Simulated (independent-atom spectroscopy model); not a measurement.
# HoFe₂Ge₂: calculated X-ray and electron spectroscopy data

Density 8.498 g/cm³ (from a DFT-relaxed cell); formula mass 422 g/mol; mass fractions Ho 39.1 %, Fe 26.5 %, Ge 34.4 %.

**Electron mean free paths.** Computed with TPP-2M (inelastic) and free-atom Dirac partial waves (elastic, transport); the effective attenuation length for overlayers is L = λ(1 − 0.738 ω) with albedo ω = λ/(λ + λ_tr). The TPP-2M gap parameter is set to 0, which shortens the paths if the solid is an insulator. Both formulas are extrapolated above 2 keV.

TPP-2M valence count per formula unit: 33; free-electron plasmon energy 23.5 eV.

| energy (eV) | inelastic λ (nm) | elastic (nm) | transport (nm) | albedo | attenuation length (nm) |
| --- | --- | --- | --- | --- | --- |
| 200 | 0.603 | 0.363 | 1.08 | 0.359 | 0.443 |
| 700 | 1.32 | 0.675 | 2.80 | 0.320 | 1.01 |
| 838 | 1.50 | 0.743 | 3.42 | 0.305 | 1.16 |
| 1000 | 1.71 | 0.817 | 4.16 | 0.292 | 1.34 |
| 1380 | 2.18 | 0.976 | 6.17 | 0.261 | 1.76 |
| 1400 | 2.21 | 0.984 | 6.28 | 0.260 | 1.78 |
| 2000 | 2.91 | 1.20 | 9.94 | 0.227 | 2.43 |
| 5000 | 6.11 | 2.10 | 36.2 | 0.145 | 5.46 |

**Photoelectron survey.** Peak areas are calculated for a homogeneous solid (computed cross sections, dipole angular factors, TPP-2M paths, tabulated binding energies of the elements, no chemical shifts). The TPP-2M gap parameter is set to 0, which shortens the paths if the solid is an insulator. At this photon energy non-dipole terms are ignored and TPP-2M is extrapolated. Listed are full shells bound by more than 14 eV, with kinetic energy above 150 eV and area above 1 % of the strongest (a doublet is listed only if both partners pass the cuts on binding and kinetic energy, and then whole if its stronger partner passes 1 %); Auger lines and the 2s levels of N, O and F are left out, and shallow levels are bands in real solids.

Conditions: photon energy 9251.7 eV, 45° between source and analyser.

```
binding energy (eV)  assignment  relative intensity
               24.1    Ho 5p3/2                 1.7
               30.8    Ho 5p1/2                 1.1
               49.3       Ho 5s                 1.4
               52.7       Fe 3p                 2.2
               91.3       Fe 3s                 3.4
              120.8    Ge 3p3/2                 4.4
              124.9    Ge 3p1/2                 2.4
              160.0       Ho 4d                11.2
              180.1       Ge 3s                 6.9
              308.2    Ho 4p3/2                13.3
              343.5    Ho 4p1/2                 8.1
              432.4       Ho 4s                 7.9
              706.8    Fe 2p3/2                10.5
              719.9    Fe 2p1/2                 5.7
              844.6       Fe 2s                22.1
             1217.0    Ge 2p3/2                29.0
             1248.1    Ge 2p1/2                16.0
             1351.0    Ho 3d5/2                29.6
             1392.0    Ho 3d3/2                21.8
             1414.6       Ge 2s                40.3
             1741.0    Ho 3p3/2                53.5
             1923.0    Ho 3p1/2                31.4
             2128.0       Ho 3s                26.6
             7112.0       Fe 1s               100.0
             8071.0    Ho 2p3/2                80.1
             8918.0    Ho 2p1/2                20.6
```

**X-ray optical constants.** Computed refractive index n = 1 − δ + iβ (Henke tables, independent atoms, no near-edge structure). The attenuation length counts photoabsorption alone, and no critical angle is given where β exceeds 0.3 δ.

```tsv
hν (eV)	δ	β	attenuation length (μm)	critical angle (°)
243	1.186e-02	8.733e-03	0.0465	–
406	5.328e-03	2.406e-03	0.101	–
929.7	1.174e-03	4.378e-04	0.242	–
2984.3	1.668e-04	3.060e-05	1.08	1.05
6370	3.543e-05	2.005e-06	7.73	0.482
6930.3	2.924e-05	1.476e-06	9.65	0.438
9251.7	1.676e-05	1.823e-06	5.85	0.332
17479.3	5.039e-06	2.849e-07	19.8	0.182
19500	4.052e-06	1.891e-07	26.8	0.163
```

The total electron density is 2.22 per Å³.

**Photon attenuation.** Computed as the mass-weighted sum of elemental attenuation coefficients from the Elam tables.

```tsv
hν (keV)	μ/ρ (cm²/g)	half-value layer (mm)	photo (%)	coherent (%)	incoherent (%)
8.48	203.1	0.00402	98.6	1.4	0.0
9.23	196.5	0.00415	98.7	1.3	0.0
50	3.397	0.240	88.3	8.2	3.5
59.54	6.259	0.130	94.7	3.3	1.9
100	1.655	0.493	87.7	5.3	7.1
200	0.3374	2.42	62.3	7.4	30.2
356	0.1374	5.93	32.0	6.2	61.9
511	0.09587	8.51	18.3	4.4	77.3
631	0.08128	10.0	13.1	3.4	83.5
```
